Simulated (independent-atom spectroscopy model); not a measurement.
Calculated thin-foil intensities (RBEB ionisation, xraylib yields and rates) for an ideal detector. Only a fixed set of main lines is modelled (Kα, Kβ; from Sc Lℓ, Lη, Lα, Lβ1-4,6,15, Lγ1-3; from Gd Mα and Mβ, which are rough), and Siegbahn partners within 80 eV are merged at their weighted mean. Lines under 0.5 % are left out. Conditions: 100 keV beam, spectrum up to 20 keV.

Problem. Which composition gives this spectrum?

```
energy (keV)  relative intensity
       0.395                 1.4
       0.401                0.51
       0.452                 3.5
       0.458                 1.3
       0.500                 9.0
       0.510                 2.7
       0.525                94.5
       0.572                56.8
       0.581                17.8
       0.652                 4.0
       4.509                14.4
       4.932                 1.9
       5.412               100.0
       5.947                12.9
```

In this model the signal per atom, relative to the largest, is 1.00 for the peak at 4.509, 0.990 for the peak at 5.412, 0.545 for the peak at 0.525.

A. TiCr₇O₁₂
B. Ti₂CrO₅
C. TiCr₂O₅
D. TiCrO₄

Solution. A. Assignments: 0.395 Ti Lℓ, 0.401 Ti Lη, 0.452 Ti Lα1,2, 0.458 Ti Lβ1, 0.500 Cr Lℓ, 0.510 Cr Lη, 0.525 O Kα1,2, 0.572 Cr Lα1,2, 0.581 Cr Lβ1, 0.652 Cr Lβ3,4, 4.509 Ti Kα1,2, 4.932 Ti Kβ1,3, 5.412 Cr Kα1,2, 5.947 Cr Kβ1,3. Intensity over signal per atom gives Ti 14.4/1.00 ≈ 14, Cr 100.0/0.990 ≈ 100, O 94.5/0.545 ≈ 170, in the ratio 1 : 7 : 12.
